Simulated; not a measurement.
Input:

Input:
```yaml
crystal:
  lattice:
    - [4.9574571635, 2.0596740893, 0.0]
    - [-4.9574571635, 2.0596740893, 0.0]
    - [-4.3670861523, 0.0, 4.938325054]
  atoms:
    - { symbol: Zr, position: [0.4583346493, 0.5416653507, 0.2011617495] }
    - { symbol: Zr, position: [0.5451759582, 0.4548240418, 0.7923935217] }
    - { symbol: Ga, position: [0.1494480431, 0.8505519569, 0.6140605039] }
    - { symbol: Ga, position: [0.1735299761, 0.8264700239, 0.2077802269] }
    - { symbol: Ga, position: [0.8398439418, 0.1601560582, 0.7946317475] }
    - { symbol: Cu, position: [0.8336574315, 0.1663425685, 0.3899722504] }
kpoints:
  mp_grid: { grid: [11, 11, 8] }
  band_path:
    path:
      - [[0.0, 0.0, 0.0], [0.3269014314, 0.3269014314, 0.0]]  # Γ-C
      - [[-0.3269014314, 0.6730985686, 0.0], [-0.5, 0.5, 0.0], [0.0, 0.0, 0.0], [-0.5, 0.5, 0.5], [-0.2502817294, 0.7497182706, 0.5]]  # C_2-Y_2-Γ-M_2-D
      - [[0.2502817294, 0.2502817294, 0.5], [0.0, 0.0, 0.5], [0.0, 0.0, 0.0]]  # D_2-A-Γ
      - [[0.0, 0.5, 0.5], [0.0, 0.0, 0.0], [0.0, 0.5, 0.0]]  # L_2-Γ-V_2
    npoints: 12
hamiltonian:
  xc: r2scan
  pseudopotentials: { kind: paw }
scf:
  n_extra_bands: 12
  convergence: { dr2_threshold: 0.0000000001 }
  occupations: { method: gaussian, width: 0.1 }
checkpoint: { write: metal.run }
output:
  forces: true
  stress: true
  eigenvalues: true
  cutoff_correction: 700 eV
  dos:
    e_range: [-15.0, 12.0]
    de: 0.05
    nscf_kmesh: { grid: [17, 17, 13] }
    projected: { site_lists: { cell: [Cu, Ga, Zr] } }
```

Output (shortened):

```
Pseudopotential: Zr, paw, valence charge 12
Pseudopotential: Ga, paw, valence charge 13
Pseudopotential: Cu, paw, valence charge 19
Functional definition: r2SCAN
Crystal: 6 atoms, lattice volume = 100.848 Å³
Basis set: ecut = 500 eV, 2583 PW (Γ), exchange–correlation on 160×160×200 points (64 copies of the dense FFT grid, shifted against one another)
Bands: 53, of which v1, the nominal top of the filled ones, is band 41 counted from 1 (40 counted from 0)
Symmetry: 2 space group operations
Space group: Cm (ITA 8), of the structure as read, at distance tolerance 4.7e-5 Å
k-points: 270 of 968 (time reversal used)
SCF iter   1: F=—  HF=-26395.683266 eV  |F-HF|=—  |Δ(HF+E_count)|=         —  Δρ=2.04e-2  dr2=3.54e-1  dr2_τ=2.04e-2  ethr=1.77e-3  ⟨swp⟩=5.7  Hψ=47987  notcnv=0  defer=301
preconditioner: auto → Kerker (q_TF=auto, 2.636 Å⁻¹)
SCF iter   2: F=—  HF=-26395.730268 eV  |F-HF|=—  |Δ(HF+E_count)|=   4.70e-2  Δρ=1.52e-2  dr2=1.29e-1  dr2_τ=3.10e-3  ethr=4.31e-4  ⟨swp⟩=2.0  Hψ=29574  notcnv=0  defer=1206
SCF iter   3: F=—  HF=-26395.699829 eV  |F-HF|=—  |Δ(HF+E_count)|=   3.04e-2  Δρ=6.58e-3  dr2=4.74e-2  dr2_τ=3.57e-4  ethr=1.57e-4  ⟨swp⟩=2.0  Hψ=26205  notcnv=0  defer=1206
SCF iter   4: F=—  HF=-26395.694132 eV  |F-HF|=—  |Δ(HF+E_count)|=   5.70e-3  Δρ=2.13e-3  dr2=5.68e-3  dr2_τ=1.38e-4  ethr=5.77e-5  ⟨swp⟩=1.0  Hψ=16473  notcnv=0  defer=1203
SCF iter   5: F=—  HF=-26395.693671 eV  |F-HF|=—  |Δ(HF+E_count)|=   4.61e-4  Δρ=1.22e-3  dr2=9.69e-4  dr2_τ=2.72e-5  ethr=6.92e-6  ⟨swp⟩=2.9  Hψ=22264  notcnv=0  defer=1203
SCF iter   6: F=—  HF=-26395.694023 eV  |F-HF|=—  |Δ(HF+E_count)|=   3.52e-4  Δρ=3.22e-4  dr2=1.37e-4  dr2_τ=2.02e-6  ethr=1.18e-6  ⟨swp⟩=2.1  Hψ=16772  notcnv=0  defer=1203
SCF iter   7: F=—  HF=-26395.694037 eV  |F-HF|=—  |Δ(HF+E_count)|=   1.40e-5  Δρ=2.00e-4  dr2=3.77e-5  dr2_τ=2.46e-7  ethr=1.67e-7  ⟨swp⟩=2.0  Hψ=19376  notcnv=0  defer=1203
SCF iter   8: F=—  HF=-26395.694037 eV  |F-HF|=—  |Δ(HF+E_count)|=   7.48e-7  Δρ=3.34e-5  dr2=1.87e-6  dr2_τ=8.32e-8  ethr=4.59e-8  ⟨swp⟩=2.0  Hψ=16446  notcnv=0  defer=1203
SCF iter  14: F=-26395.694087 eV  HF=-26395.694087 eV  |F-HF|=1.46e-11  |Δ(HF+E_count)|=  1.75e-10  Δρ=3.45e-7  dr2=9.28e-11  dr2_τ=3.73e-12  ethr=1.00e-12  ⟨swp⟩=9.4  Hψ=58238  notcnv=0
SCF 1 converged in 14 iterations: F = -26395.694087 eV  dr2 = 9.28e-11
NSCF: frozen V_eff on 112 k-points
NSCF: frozen V_eff on 999 k-points
WARN: pass on a band path, mesh or list of k-points …
SCF converged after 14 iterations
Free energy (F): -26395.694087 eV
Harris-Foulkes:  -26395.694087 eV  (|F-HF|=1.46e-11)
Internal energy: -26395.684057 eV  (E = F + TS)
E sigma→0 (E₀):  -26395.689072 eV
Entropy (-TS):   -0.010030 eV (-1.672 meV/atom)
Estimated correction to a cutoff of 700 eV: -0.009796 eV
Fermi energy:    14.055401 eV
--- Per-component energies (eV) ---
  E_band       = -614.888882
  E_kinetic    = 1313.048647
  E_local      = -11400.741415  (includes V_loc(G=0)·N_el)
  E_nonlocal   = 1823.056848
  E_hartree    = 5122.781121
  E_xc         = -587.137298
  E_vxc        = -733.190093  (∫ρ·V_xc dr)
  E_paw        = -13619.796785  (= ΣΔE_a)
  E_vpaw       = -1906.834595  (= ΣTr[D̂ρ^β])
  E_aug_tail   = 0.000030  (compensation charges beyond the density's cutoff)
  E_vtau       = 44.209155  (kinetic-family band-sum trace: ∫τ·v_τ [+ j·A + Jᵃ·Aᵃ] dr)
  E_ewald      = -9044.305405
  E_core_change = -2.589801  (= ΣΔE_core)
  E_smearing   = -0.010030  (= −TS)
  E_closure    = 0.000000  (closes the sum)
  Σ components = -26395.694087   (vs F -26395.694087, Δ=0.00e0)
  [band-id]    e_kinetic+e_local+e_nonlocal+2·e_hartree+e_vxc+e_vpaw+e_augmentation_tail+e_vtau = -614.889180   (vs E_band -614.888882, Δ=-2.98e-4)
--- Forces (eV/Å), atoms counted from 1 ---
  atom   1  Zr    -0.00040813     0.00000000    -0.00031543
  atom   2  Zr     0.00167631     0.00000000     0.00132304
  atom   3  Ga    -0.00035085     0.00000000    -0.00108234
  atom   4  Ga    -0.00179957     0.00000000     0.00031912
  atom   5  Ga     0.00034634     0.00000000     0.00026805
  atom   6  Cu     0.00053757     0.00000000    -0.00051071
  max |Σ_I F_I| component: 1.73e-6 eV/Å
--- Stress (GPa, compression-positive) ---
       -0.001927       0.000000       0.004726
        0.000000      -0.010574       0.000000
        0.004726       0.000000      -0.008175
  P = ⅓ Tr σ = -0.0069 GPa (-0.069 kbar)
--- Band table (eV; the first three rows and the last of 270) ---
  k-point 0: bands = ["-102.9567", "-58.8044", "-58.8041", "-58.6818", "-36.6247", "-36.5849", "-14.0831", "-14.0232", "-13.9826", "-13.9710", "-13.9456", "-13.7352", "-1.3808", "-1.3165", "-1.2721", "-1.2160", "-1.1524", "-1.1097", "-1.0562", "-1.0002", …
  k-point 1: bands = ["-102.9567", "-58.8044", "-58.8041", "-58.6818", "-36.6233", "-36.5862", "-14.0737", "-14.0243", "-13.9847", "-13.9689", "-13.9436", "-13.7479", "-1.3812", "-1.3181", "-1.2712", "-1.2177", "-1.1571", "-1.1027", "-1.0558", "-1.0024", …
  k-point 2: bands = ["-102.9567", "-58.8044", "-58.8041", "-58.6818", "-36.6197", "-36.5897", "-14.0533", "-14.0206", "-13.9883", "-13.9652", "-13.9382", "-13.7834", "-1.3822", "-1.3227", "-1.2680", "-1.2221", "-1.1652", "-1.0895", "-1.0556", "-1.0071", …
  k-point 269: bands = ["-102.9567", "-58.8044", "-58.8041", "-58.6818", "-36.6160", "-36.5932", "-14.1044", "-14.0406", "-14.0124", "-13.9404", "-13.9299", "-13.7339", "-1.3803", "-1.3302", "-1.2638", "-1.2343", "-1.1811", "-1.0787", "-1.0437", "-1.0166", …
```

Cost: very roughly 13 core-minutes on shared cores.

The first step of the workflow began from a Materials Project structure, measured or hypothetical; the Crystallography Open Database copy checked does not list it. With Ga and Cu taken as one species the cell has the higher symmetry Ima2, so it may be an ordered model of a mixed-site phase. Whether it is the stable phase at ambient conditions was not checked. Symmetry was held in the r²SCAN relaxation; its stability against distortions is not shown here. The run is not spin-polarised. Scalar-relativistic: spin–orbit coupling is off unless named, which matters more the heavier the elements.

Potentials: the later of the program's two PAW sets.

The program is a plane-wave DFT code.
